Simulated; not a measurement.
Problem. Monolayer AgPt$_{2}$ (P6/mmm in the vacuum cell, 3 atoms; Ag with 6 neighbours, Pt with 6 neighbours) is relaxed with plane-wave PAW r²SCAN+D4. What in-plane lattice and thickness result?

Solution. a = 4.538 Å; 0.00 Å between the outermost nuclei.

Electronic character: metallic. Work function: 6.38 eV.

The layer was typed in or built on a layer type; whether it exists free-standing was not checked. It is flat by the symmetry kept. The cell was relaxed with r²SCAN+D4 under the symmetry of its start; whether a distortion lowers the energy is not shown. No spin polarisation was allowed. The pairwise dispersion correction was not fitted to metals. Scalar-relativistic: spin–orbit coupling is off unless named, which matters more the heavier the elements.

Potentials: the later of the program's two PAW sets.
